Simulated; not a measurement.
Input and command of a plane-wave DFT calculation:

```yaml
crystal:
  lattice:
    - [2.6347359295, 1.5211654981, 4.7956150515]
    - [-2.6347359295, 1.5211654981, 4.7956150515]
    - [0.0, -3.0423309963, 4.7956150515]
  atoms:
    - { symbol: Ge, position: [0.85218, 0.85218, 0.85218] }
    - { symbol: Ge, position: [0.64782, 0.64782, 0.64782] }
    - { symbol: Ge, position: [0.14782, 0.14782, 0.14782] }
    - { symbol: Ge, position: [0.35218, 0.35218, 0.35218] }
    - { symbol: "N", position: [0.05625, 0.44375, 0.75] }
    - { symbol: "N", position: [0.75, 0.05625, 0.44375] }
    - { symbol: "N", position: [0.44375, 0.75, 0.05625] }
    - { symbol: "N", position: [0.94375, 0.55625, 0.25] }
    - { symbol: "N", position: [0.25, 0.94375, 0.55625] }
    - { symbol: "N", position: [0.55625, 0.25, 0.94375] }
basis:
  ecutwfc: 420
kpoints:
  mp_grid: { grid: [6, 6, 6] }
hamiltonian:
  xc: pbe
scf:
  occupations: { method: gaussian, width: 0.1 }
  lower_state_search: "off"
output:
  forces: true
  stress: true
  eigenvalues: true
```

```bash
dft run input.yaml --threads 1 --pin off --max-ram 2560MiB --backend cpu --events-out ev --progress --plain --runs-dir out
```

Processor: Intel(R) Xeon(R) 6975P-C (Granite Rapids), 1 thread, on a host shared with other jobs.

How long does it run, and how much memory does it take?

About 5.8 s on 1 thread of Intel(R) Xeon(R) 6975P-C (Granite Rapids), on a shared host, peak memory 0.51 GiB. It solves 53 bands at 32 k points (the mesh reduced by the symmetry that the task leaves, which can be less than the crystal's) with about 2261 plane waves, in 7 SCF iterations.
